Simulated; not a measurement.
One stationary structure of CdTe. These are PBE (plane waves to 420 eV, PAW, scalar-relativistic) values and carry that method's errors.

```
CELL_PARAMETERS angstrom
      0.00000     3.06253     3.06253
      3.06253     0.00000     3.06253
      3.06253     3.06253     0.00000
ATOMIC_POSITIONS crystal
  Cd 0.00000 0.00000 0.00000
  Te 0.50000 0.50000 0.50000
```

Task: Determine the symmetry and give the standard cell with its independent sites.

Result: Space group Fm-3m (No. 225); a = 6.1251 Å, b = 6.1251 Å, c = 6.1251 Å, α = 90.00°, β = 90.00°, γ = 90.00°

| atom | site | symmetry | x | y | z |
|---|---|---|---|---|---|
| Cd | 4a | m-3m | 0.0000 | 0.0000 | 0.0000 |
| Te | 4b | m-3m | 0.5000 | 0.5000 | 0.5000 |

This is the rock salt type.

Task: Give the shortest distances between elements (the closest pairs, up to four, under 3.6 Å).

Result: Cd–Te 3.06 Å.

```yaml
volume_per_atom: 28.72 Å³
density: 6.94 g/cm³
band_gap: no gap (metallic)
Density of states at the Fermi level: about 0.50 states/eV/atom (0.05 eV Fermi–Dirac broadening, 13×13×13 k-mesh)
```

No spin polarisation in the result.

The run could not lose the symmetry of its start.

All atoms sit on sites fixed by symmetry, so only the cell could relax.

The first start was generated by a random draw of sites in a space group. A measured structure of CdTe has the same space group, Fm-3m (No. 225); the sites were not compared with it. Rock salt is a high-pressure form of CdTe, relaxed here to zero pressure. The stable form at ambient pressure is zinc blende (No. 216), a semiconductor.
